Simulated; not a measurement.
PaGe (space group Fm-3m, from a cell of ThGe)

The computed numbers are results of PBEsol, scalar-relativistic (collinear spin) in a plane-wave PAW code at 420 eV, Γ-centred 10×10×10 mesh, 0.05 eV Gaussian smearing; PAW files: the program's generated set soft_2.

```
Pa Ge
1.0
     0.00000    2.88884    2.88884
     2.88884    0.00000    2.88884
     2.88884    2.88884    0.00000
Pa Ge
1 1
Direct
  0.50000 0.50000 0.50000
  0.00000 0.00000 0.00000
```

The structure was built from a prototype; whether the compound forms in it isn't claimed.

Magnetic state: non-magnetic, site spin moments none.

Which orbitals carry the states at the Fermi level, and how many states are there?

Within 0.1 eV of it: Pa 5f 75 %, Pa 6d 20 % (shares among the projected shells). The density of states at the Fermi level is about 2.9 states/eV per cell, averaged over 0.3 eV.

Density of states (tetrahedra, averaged over 0.4 eV; states/eV per cell of 2 atoms; energy in eV from the Fermi level; projections on Löwdin-orthogonalised atomic orbitals, summed over sites):

```tsv
E	total	Pa 5f up	Pa 5f down	Ge 4p	Pa 6d up	Pa 6d down
-6.45	0.1	0.0	0.0	0.0	0.0	0.0
-6.05	0.0	0.0	0.0	0.0	0.0	0.0
-5.65	0.0	0.0	0.0	0.0	0.0	0.0
-5.25	0.0	0.0	0.0	0.0	0.0	0.0
-4.85	0.0	0.0	0.0	0.0	0.0	0.0
-4.45	0.0	0.0	0.0	0.0	0.0	0.0
-4.05	0.2	0.0	0.0	0.1	0.0	0.0
-3.65	0.5	0.0	0.0	0.2	0.1	0.1
-3.25	1.0	0.0	0.0	0.4	0.2	0.2
-2.85	1.2	0.0	0.0	0.5	0.2	0.2
-2.45	1.0	0.1	0.1	0.4	0.2	0.2
-2.05	0.8	0.0	0.0	0.3	0.2	0.2
-1.65	3.0	0.1	0.1	1.2	0.7	0.7
-1.25	5.2	0.3	0.3	1.9	1.2	1.2
-0.85	1.9	0.3	0.3	0.7	0.2	0.2
-0.45	1.1	0.3	0.3	0.2	0.1	0.1
-0.05	2.6	1.0	1.0	0.1	0.3	0.3
0.35	5.9	2.7	2.7	0.0	0.2	0.2
0.75	13.4	6.3	6.3	0.1	0.3	0.3
1.15	9.6	4.3	4.3	0.1	0.4	0.4
1.55	2.0	0.7	0.7	0.1	0.2	0.2
1.95	0.9	0.2	0.2	0.1	0.2	0.2
2.35	0.9	0.1	0.1	0.1	0.2	0.2
2.75	1.3	0.2	0.2	0.2	0.3	0.3
3.15	1.8	0.2	0.2	0.4	0.5	0.5
3.55	1.7	0.1	0.1	0.2	0.6	0.6
3.95	2.0	0.1	0.1	0.2	0.7	0.7
```

With 27 valence electrons in the calculation's cell and no magnetic order, the bands, two electrons each, can't all be full or empty: band theory demands a metal. (Only strong correlation, outside this picture, could make a Mott insulator of it.)

Scalar-relativistic only: spin–orbit splittings of the heavy atoms' levels are missing. The starting moments died out; a magnetic state reached from other starts isn't excluded.

Cost: the run behind this (2 atoms in its input, 2 SCF iterations) took 7.2 s on 4 threads (processor not recorded). The command was `dft run input.yaml --threads 4 --pin off --max-ram 4096MiB --backend cpu --events-out ev --progress --plain --runs-dir out`. The program was a development build.
